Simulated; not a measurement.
**Pa2Si in the antifluorite structure**

Method: PBEsol, scalar-relativistic; collinear spin; PAW, 420 eV, Γ-centred 8×8×8 mesh, 0.05 eV Gaussian smearing; PAW files: the program's generated set soft_2.

```xyz
3
Lattice="0.0000 3.2769 3.2769 3.2769 0.0000 3.2769 3.2769 3.2769 0.0000" Properties=species:S:1:pos:R:3 pbc="T T T"
Pa    1.6384    1.6384    1.6384
Pa    4.9153    4.9153    4.9153
Si    0.0000    0.0000    0.0000
```

This is a trial structure made by placing the elements on a prototype's sites, so it needn't be the stable form.

Magnetic state: non-magnetic, site spin moments none.

The cell above was scaled in volume, its shape and atoms being fixed by the lattice's symmetry. Energies are counted from the cell above.

| V (Å³/atom) | ΔE (meV/atom) | P from the stress (GPa) |
| --- | --- | --- |
| 22.520 | 12.35 | 4.38 |
| 22.989 | 2.96 | 2.09 |
| 23.458 | 0.00 | 0.00 |
| 23.927 | 2.87 | -1.90 |
| 24.396 | 11.05 | -3.62 |

Q: Do the energies and the pressures agree? Compare −ΔE/ΔV between neighbouring points (1 meV/Å³ = 0.1602 GPa) with the mean of their pressures.

A: 
```tsv
interval (Å³/atom)	−ΔE/ΔV (GPa)	mean P (GPa)
22.52 to 22.99	3.2	3.2
22.99 to 23.46	1.0	1.0
23.46 to 23.93	-1.0	-0.9
23.93 to 24.40	-2.8	-2.8
```
They differ by 0.03 GPa at most.

Q: What do the two routes give for V0, B0 and B0′?

A: A third-order Birch–Murnaghan fit of the energies: V0 = 23.45 Å³/atom, B0 = 100 GPa, B0′ = 3.7. A polynomial of P in ln V, with B = −dP/d ln V at P = 0: V0 = 23.46 Å³/atom, B0 = 99 GPa, B0′ = 3.8.

B0·V0 = 99.6 GPa × 23.45 Å³ = 14.58 eV/atom sets the scale: near the minimum ΔE ≈ ½ B0 V0 x², with x = V/V0 − 1, and a pressure of 1.0 GPa squeezes the volume by about 1 %. At the ends of the curve: x = −4.0 % predicts 11.6 meV/atom and the run gives 12.3; x = +4.0 % predicts 11.8 meV/atom and the run gives 11.1. The lopsidedness is anharmonic: atoms resist being pushed together more than being pulled apart.

No spin–orbit coupling, a notable omission for heavy elements. The starting moments died out; a magnetic state reached from other starts isn't excluded. The run is a metal.

Timing: 5 of the runs behind this (inputs of 3 atoms) took 5.2 to 13 s of wall time each (median 5.6 s), on 4 threads (processor not recorded). Launch command: `dft run input.yaml --threads 4 --pin off --max-ram 4096MiB --backend cpu --events-out ev --progress --plain --runs-dir out`. The program was a development build.
